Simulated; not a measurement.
ZrN4Si2:
```
CELL_PARAMETERS angstrom
      3.03590     0.00000     0.00000
     -1.51795     2.62917     0.00000
      0.00000     0.00000    40.00000
ATOMIC_POSITIONS crystal
  N  0.33333 0.66667 0.41407
  Si 0.66667 0.33333 0.42568
  N  0.66667 0.33333 0.46911
  Zr 0.00000 0.00000 0.50000
  N  0.33333 0.66667 0.53089
  Si 0.33333 0.66667 0.57432
  N  0.66667 0.33333 0.58593
```
The layer is periodic in x and y and isolated along z.

Relaxed with r²SCAN+D4. r²SCAN+D4 in a plane-wave PAW code gives a gap of 1.38 eV.

Task: What gap does HSE06 give on the same cell (PAW)?

Result: 2.00 eV, 0.62 eV more. The hybrid was solved on a coarser mesh and at special points; its gap is the smallest among all of these.

Cost on shared cores: the r²SCAN+D4 run (SCF on a 12×12×1 mesh, then bands and DOS) around 3 core-minutes (rough), the HSE06 run (SCF on 9×9×1, then a few points) around 13 core-minutes (rough); the tasks are unlike.

Space group P-3m1 (MA2Z4 (octahedral core, outer Z over the far inner Z)-type). The layer was typed in or built on a layer type; whether it exists free-standing was not checked. The r²SCAN+D4 relaxation kept the symmetry of its start; whether a distortion lowers the energy is not shown. No spin polarisation was allowed. Spin–orbit coupling is left out wherever it is not named.

Potentials: the later of the program's two PAW sets.
